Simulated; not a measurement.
Here is the system:

Nb3Au:
```yaml
crystal:
  lattice:
    - [5.17537, 0.00000, 0.00000]
    - [0.00000, 5.17537, 0.00000]
    - [0.00000, 0.00000, 5.17537]
  atoms:
    - { symbol: Nb, position: [0.50000, 0.25000, 0.00000] }
    - { symbol: Nb, position: [0.50000, 0.75000, 0.00000] }
    - { symbol: Nb, position: [0.25000, 0.00000, 0.50000] }
    - { symbol: Nb, position: [0.75000, 0.00000, 0.50000] }
    - { symbol: Nb, position: [0.00000, 0.50000, 0.25000] }
    - { symbol: Nb, position: [0.00000, 0.50000, 0.75000] }
    - { symbol: Au, position: [0.50000, 0.50000, 0.50000] }
    - { symbol: Au, position: [0.00000, 0.00000, 0.00000] }
```

This is the PBEsol-relaxed structure.

### Question
All from PBEsol (plane waves, PAW), unless another level is named. Estimate the formation energy from the elements (no fitted shifts).

### Answer
-0.13 eV/atom.

### Question
And the density of states at the Fermi level?

### Answer
1.7 states/eV per atom (mean over ±0.08 eV).

Space group Pm-3n (A15 (Cr3Si type)). The first step of the workflow began from a Materials Project structure, measured or hypothetical; the Crystallography Open Database files this formula in space group No. 223, but the cells were not matched. Whether it is the stable phase at ambient conditions was not checked. The PBEsol relaxation kept the symmetry of its start; whether a distortion lowers the energy is not shown. The run is not spin-polarised. The references are the lowest solids computed at this level, not always the standard phases. Spin–orbit coupling is left out wherever it is not named.

Potentials: the later of the program's two PAW sets.
